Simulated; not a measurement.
Formation energies at 0 K from DFT-PBE with PAW potentials, against the elements in the same set-up, with no fitted corrections:

```
phase                                                  ΔH_f (eV/atom)
-----------------------------------------------------  --------------
SbAs, R3m (Sb on 3a, As on 3a)                                 -0.008
InSb, zinc blende                                              -0.125
InAs, zinc blende                                              -0.243
In2SbAs, R3m (In on 3a, In on 3a, Sb on 3a, As on 3a)          -0.159
```

**Question.** Is In2SbAs, R3m (In on 3a, In on 3a, Sb on 3a, As on 3a) stable against these phases and the elements?

**Answer.** The lowest competing mixture is 0.50 InSb + 0.50 InAs (fractions of atoms) at -0.184 eV/atom, so it lies 25 meV/atom above it and would decompose. The full set behind this holds at least three quarters of the ordered compounds of these elements in the selection from the Crystallography Open Database that was checked; others could change the result.

Standing as an ambient phase not checked: In2SbAs, R3m (In on 3a, In on 3a, Sb on 3a, As on 3a); SbAs, R3m (Sb on 3a, As on 3a). Weakly bound layers, chains or molecules computed without a dispersion correction, so cells and soft constants are ill determined: SbAs, R3m (Sb on 3a, As on 3a). All cells were relaxed under the symmetry of their starts (and spin orders); stability against distortions was not tested throughout. Scalar-relativistic: spin–orbit coupling is off unless named, which matters more the heavier the elements.

Potentials: the later of the program's two PAW sets.

Formation energies count from the lowest solids of the elements computed at the same level, not from gases.
